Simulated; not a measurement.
Formation energies at 0 K from DFT-r²SCAN with PAW potentials, against the elements in the same set-up, with no fitted corrections:

| phase | ΔH_f (eV/atom) |
|---|---|
| Li2In, Cmcm (Li on 4c, Li on 4c, In on 4c) | -0.352 |
| LiIn3, Cu3Au type | -0.198 |
| LiIn, Fd-3m (In on 8a, Li on 8b) | -0.354 |
| Li3In2, R-3m (Li on 3a, Li on 6c, In on 6c) | about -0.37 |

**Question.** Is Li3In2, R-3m (Li on 3a, Li on 6c, In on 6c) stable against these phases and the elements?

**Answer.** The lowest competing mixture is 0.60 Li2In + 0.40 LiIn (fractions of atoms) at -0.353 eV/atom, so it lies 20 meV/atom below it and is stable within this set. The full set behind this holds at least three quarters of the ordered compounds of these elements in the selection from the Crystallography Open Database that was checked; others could change the result.

Standing as an ambient phase not checked: Li3In2, R-3m (Li on 3a, Li on 6c, In on 6c); Li2In, Cmcm (Li on 4c, Li on 4c, In on 4c); LiIn3, Cu3Au type; LiIn, Fd-3m (In on 8a, Li on 8b). Perhaps ordered models of mixed-site phases: Li2In, Cmcm (Li on 4c, Li on 4c, In on 4c). All cells were relaxed under the symmetry of their starts (and spin orders); stability against distortions was not tested throughout. Scalar-relativistic: spin–orbit coupling is off unless named, which matters more the heavier the elements.

Potentials: the later of the program's two PAW sets.

Formation energies count from the lowest solids of the elements computed at the same level, not from gases.
